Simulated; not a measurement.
# CrAuS2

Method: r²SCAN, scalar-relativistic; collinear spin; PAW, 500 eV, 12×12×12 k-mesh, Gaussian smearing of 0.05 eV. The datasets are the program's generated set soft_2.

```
Au Cr S
1.0
     1.76895    1.02130    7.11205
    -1.76895    1.02130    7.11205
     0.00000   -2.04261    7.11205
Au Cr S
1 1 2
Direct
  0.00000 0.00000 0.00000
  0.50000 0.50000 0.50000
  0.89234 0.89234 0.89234
  0.10766 0.10766 0.10766
```

The chain of runs began from a structure of the Materials Project database, expanded in volume; all values here are this work's own. Such entries can be computed or ordered models and not known phases.

Magnetic state: ferromagnetic, site spin moments Cr 2.75; S -0.05 μB.

The run above is the reference. The same cell was run again with other input settings; several of them aren't fit for production, so the rows show the settings' effect and aren't properties of the material.

| keys changed | outcome | ΔE (meV/atom) | P (GPa) | gap on the mesh (eV) | cell moment (μB) | largest force component (eV/Å) | SCF iterations | rough core-seconds | new warnings |
| --- | --- | --- | --- | --- | --- | --- | --- | --- | --- |
| none (reference) | converged | 0.0 | 0.0 | 1.12 | 3.00 | 0.003 | – | – | – |
| kpoints.mp_grid.grid: [12, 12, 12] → [15, 15, 15] | converged | 0.0 | 0.0 | 1.13 | 3.00 | 0.003 | 19 | 180 | – |
| hamiltonian.hubbard: {"sites": [{"species": "Au", "l": "d", "u_eff": 5.0}], "double_counting": "fll"}; scf.occupations.method: "gaussian" → "fermi_dirac"; scf.occupations.width: 0.05 → 0.025 | converged | – | 1.3 | 1.26 | 3.00 | 0.405 | 21 | 100 | – |
| hamiltonian.xc: "r2scan" → "pbe"; scf.occupations.width: 0.05 → 0.005 | converged | – | 0.8 | 0.60 | 3.00 | 0.245 | 14 | 40 | – |
| scf.mixing.preconditioner: "ldos" | converged | 0.0 | 0.0 | 1.12 | 3.00 | 0.003 | 15 | 70 | – |
| scf.n_extra_bands: 32 | converged | 0.0 | 0.0 | 1.12 | 3.00 | 0.003 | 19 | 130 | – |

These changes also left energy (to 0.1 meV/atom), pressure, gap, moment and forces as in the reference: scf.mixing.preconditioner: "kerker_dos" | scf.mixing.preconditioner: "none"; scf.eigensolver.kind: "davidson"; basis.precision: "f64".

ΔE is the energy with the smearing extrapolated to zero. It is left out where the change alters the Hamiltonian or the spin treatment. The varied runs start from atomic densities (corrected by the program's trained start where that serves), with the default search for lower states unless a row changes it, while the reference went on from a saved state, so a magnet may end in another state whatever the setting.

What happens with these changes: hamiltonian.xc: "r2scan" → "revpbe"; accuracy: "high"?

outcome converged, P (GPa) 3.0, gap on the mesh (eV) 0.67, cell moment (μB) 3.00, largest force component (eV/Å) 0.217, SCF iterations 17, rough core-seconds 50.

1 further run (cut off, refused for memory, with changed atoms or starts, or in doubt) is left out.

Of the reference: Kohn–Sham gaps of semilocal functionals lie under measured ones, often by a third or more. No spin–orbit coupling, a notable omission for heavy elements. The run wasn't fully tested for a lower electronic state. Site moments are of spin, integrated over atomic spheres. Only parallel moments were tried, so the real magnetic order may be another.

Hardware used for the timed runs behind this: 4 threads of Intel Xeon 6975P-C (Granite Rapids). The hosts were shared, and the program was a development build.
